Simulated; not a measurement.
# Relaxation: YAu

input.yaml:

```yaml
crystal:
  lattice:
    - [3.56332543, 0.0, 0.0]
    - [0.0, 3.56332543, 0.0]
    - [0.0, 0.0, 3.56332543]
  atoms:
    - { symbol: Au, position: [0.0, 0.0, 0.0] }
    - { symbol: "Y", position: [0.5, 0.5, 0.5] }
  symmetry: { tolerance: 0.0003 }
kpoints:
  mp_grid: { grid: [9, 9, 9], shift: [0, 0, 0] }
magnetization:
  spin_polarized: false
scf:
  occupations: { method: fermi_dirac, width: 0.0203 }
  lower_state_search: "off"
hamiltonian:
  pseudopotentials: { kind: paw }
  xc: pbe
basis:
  ecutwfc: 420
  fft_grid_basis: typed
relax:
  max_steps: 60
  cell: { p_target: 0.0 }
  f_tol: 0.03
output:
  forces: true
  stress: true
  eigenvalues: true
  bader: true
  populations: true
  elf: true
  write_potential: true
  volumetric_format: npy
  dos:
    e_range: [-12, 8]
    de: 0.05
    projected: { site_lists: { Au: [Au], "Y": ["Y"] } }
  write_density: true
checkpoint:
  read: saved_state
```

Launch command:

```bash
dft run input.yaml --threads 2 --pin off --max-ram 3584MiB --backend cpu --events-out ev --progress --plain --runs-dir out
```

Origin of the cell: a database entry, scaled a little.

The saved state is a converged single point of the same cell.

Steps («new basis» is an SCF on plane waves selected anew at the same cell):

| step | ΔF (meV/atom) | max force component (eV/Å) | P (GPa) | volume (Å³) | SCF iterations | step was |
| --- | --- | --- | --- | --- | --- | --- |
| 1 | 0.0 | 0.000 | 3.27 | 45.24 | 6 | accepted |
| 2 | 0.5 | 0.000 | -2.90 | 48.63 | 6 | rejected |
| 3 | -7.9 | 0.000 | 0.05 | 46.84 | 8 | accepted |
| 4 | -7.9 | 0.000 | 0.00 | 46.86 | 4 | accepted |
| 5 | -8.0 | 0.000 | 0.00 | 46.86 | 5 | new basis |

Before:

Space group Pm-3m (No. 221); the run's cell has a = 3.563 Å, b = 3.563 Å, c = 3.563 Å, α = 90.00°, β = 90.00°, γ = 90.00°. Shortest distances: Au–Y 3.09 Å, Au–Au 3.56 Å, Y–Y 3.56 Å.

The relaxed structure.

Space group Pm-3m (No. 221); the run's cell has a = 3.605 Å, b = 3.605 Å, c = 3.605 Å, α = 90.00°, β = 90.00°, γ = 90.00°. Shortest distances: Au–Y 3.12 Å.

```yaml
crystal:
  lattice:
    - [3.60533, 0.00000, 0.00000]
    - [0.00000, 3.60533, 0.00000]
    - [0.00000, 0.00000, 3.60533]
  atoms:
    - { symbol: Au, position: [0.00000, 0.00000, 0.00000] }
    - { symbol: Y, position: [0.50000, 0.50000, 0.50000] }
```

```yaml
Free_energy_lowered_by: 8.0 meV/atom
Volume_change: 3.58 %
Final_pressure: 0.00 GPa
Relaxation_steps_listed: 5
Formation_energy_elements_under_the_same_functional_gases_as_molecules_uncorrected: -0.877 eV/atom
```

Caveats: no spin-orbit coupling, though heavy elements are present; the relaxation held the start's symmetry, so the end may be a saddle point.

It ran for 7.6 s on 2 threads of Arm Neoverse V2 (shared host), peak memory 0.34 GiB, from a saved density.
